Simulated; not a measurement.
SnI2 (3R-MoS2 type) under strain

SnI2, 3R-MoS2 type, relaxed with r2SCAN+rVV10 in a plane-wave code. The symmetry is R3m (No. 160, trigonal); a = 4.313 Å, c = 22.296 Å in the conventional setting, 39.92 Å³ an atom. Sn is surrounded by 6 I at 3.21 Å; I is surrounded by 3 Sn at 3.21 Å.

The axes x, y and z are those of this cell:
```yaml
crystal:
  lattice:
    - [2.15671, 1.24518, 7.43193]
    - [-2.15671, 1.24518, 7.43193]
    - [0.00000, -2.49036, 7.43193]
  atoms:
    - { symbol: Sn, position: [0.00000, 0.00000, 0.00000] }
    - { symbol: I, position: [0.42433, 0.42433, 0.42433] }
    - { symbol: I, position: [0.24234, 0.24234, 0.24234] }
```

Unstrained: The PBE gap is indirect, 1.692 eV (k = (-1/2, -0.469, -0.531) to H₂), below the direct gap of 2.284 eV at k = (-0.167, 0.167, -1/2). With r2SCAN the valence top lies at k = (-1/2, -0.469, -0.531) and the conduction bottom at H₂, 1.813 eV higher; the smallest vertical gap, at k = (-0.167, 0.167, -1/2), is 2.461 eV. Meshes: PBE 8×8×8, r2SCAN 8×8×8. Strains are changes of length per length. After each strain the atoms were relaxed again with r2SCAN+rVV10 within the symmetry that the strain leaves, so tilts or polar shifts that break it weren't tested; points keep the names that they have in the unstrained zone. No spin polarisation. The prototype was imposed, so other structures may be more stable.

Changes of the least gap in eV (an overlap counts as a negative gap):

| strain | volume change (%) | space group | PBE | r2SCAN |
| --- | --- | --- | --- | --- |
| uniaxial -0.64 % along z | -0.6 | R3m | -0.014 | -0.013 |

Stress change with PBE, compression positive: xx +0.06, yy +0.06, zz +0.15 GPa.

Spin-orbit coupling is left out, which matters wherever the heavy atoms make up the band edges.

Where an edge lies off the special points, it is a point of the mesh or the k point where a search put PBE's edge or least direct gap, reused for the other functionals, whose own edges may lie a little apart.

Coordinates of k points refer to the reciprocal vectors of the primitive cell of the runs.

Wall times with 3 atoms in the input: PBE single point (2 runs), 10 to 23 s each; r2SCAN single point (2 runs), 18 to 44 s each. They ran on 2 to 4 threads of Intel Xeon Platinum 8259CL (Skylake/Cascade Lake), where recorded. The times give a sense of scale, and aren't a controlled comparison. Some hosts were shared with other jobs. The program was a development build.
